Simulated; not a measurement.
CH2O on the (100) surface of W, space group Im-3m (No. 229) (top face towards +c; held atoms: 1, 2, 3, 4, 5, 6, 7, 8), two molecules per 39.9 Å². Starting structure (upright, lowest atom H over a top W site; the molecule's atoms stand last):

```yaml
crystal:
  lattice:
    - [6.31875, 0.00000, 0.00000]
    - [0.00000, 6.31875, 0.00000]
    - [0.00000, 0.00000, 26.08045]
  atoms:
    - { symbol: W, position: [0.25000, 0.75000, 0.30674] }
    - { symbol: W, position: [0.25000, 0.25000, 0.30674] }
    - { symbol: W, position: [0.75000, 0.75000, 0.30674] }
    - { symbol: W, position: [0.75000, 0.25000, 0.30674] }
    - { symbol: W, position: [0.50000, 0.50000, 0.36731] }
    - { symbol: W, position: [0.50000, 0.00000, 0.36731] }
    - { symbol: W, position: [0.00000, 0.50000, 0.36731] }
    - { symbol: W, position: [0.00000, 0.00000, 0.36731] }
    - { symbol: W, position: [0.75000, 0.25000, 0.42687] }
    - { symbol: W, position: [0.75000, 0.75000, 0.42687] }
    - { symbol: W, position: [0.25000, 0.25000, 0.42687] }
    - { symbol: W, position: [0.25000, 0.75000, 0.42687] }
    - { symbol: W, position: [0.00000, 0.00000, 0.48994] }
    - { symbol: W, position: [0.00000, 0.50000, 0.48994] }
    - { symbol: W, position: [0.50000, 0.00000, 0.48994] }
    - { symbol: W, position: [0.50000, 0.50000, 0.48994] }
    - { symbol: W, position: [0.25000, 0.75000, 0.54388] }
    - { symbol: W, position: [0.25000, 0.25000, 0.54388] }
    - { symbol: W, position: [0.75000, 0.75000, 0.54388] }
    - { symbol: W, position: [0.75000, 0.25000, 0.54388] }
    - { symbol: C, position: [0.60983, 0.29942, 0.65823] }
    - { symbol: O, position: [0.60983, 0.29942, 0.70498] }
    - { symbol: H, position: [0.46966, 0.34884, 0.63744] }
    - { symbol: H, position: [0.75000, 0.25000, 0.63744] }
    - { symbol: C, position: [0.11442, 0.81089, 0.65823] }
    - { symbol: O, position: [0.11442, 0.81089, 0.70498] }
    - { symbol: H, position: [0.97884, 0.87179, 0.63744] }
    - { symbol: H, position: [0.25000, 0.75000, 0.63744] }
```

Level of theory: DFT PBE+D3(BJ), scalar-relativistic, plane waves, PAW. Cutoff 420 eV; k points 3×3×1 on the computed 28-atom cell (Γ-centred); Gaussian smearing, width 0.10 eV; no spin polarisation. The cell repeats along c with a dipole correction in the vacuum.

E_ads is per molecule, from the clean relaxed slab and the free relaxed molecule; negative means bound; no zero-point or thermal terms, forces under 0.04 eV/Å, and the free molecule is spin-polarised where open-shell. Heights count from the highest slab atom.

(1) How strongly does it adsorb?

(2) Does the molecule survive, and how close does it come to the surface?

(3) How do the dipole along +c and the top face's work function change?

Each end is the local minimum that its start leads to. The pieces were run without spin polarisation.

Spin polarisation was left out, and a magnetic state may lie lower.

Results:

(1) -3.68 eV.

(2) It splits into CO + CO + H + H + H + H. Its lowest atom lies 1.00 Å over the highest slab atom; shortest contacts H–W 1.86 Å, H–W 1.87 Å, H–W 1.87 Å.

(3) The dipole changes by -0.356 e·Å a cell, the work function by +1.55 eV.

Wall times, where recorded: PBE+D3(BJ) cell relaxation, 1.4 s; PBE+D3(BJ) single point (3 runs, 8 to 28 atoms), 3.1 to 38 s each; PBE+D3(BJ) relaxation (4 runs, 4 to 28 atoms), 18 s to 18 min each. They ran on 4 threads of various Arm Neoverse and Intel Xeon processors. Launch command of the longest: `dft run input.yaml --threads 4 --pin off --max-ram 10240MiB --backend cpu --events-out ev --progress --plain --runs-dir out`. This isn't a like-for-like benchmark. The hosts were shared with other jobs. The program was a development build.
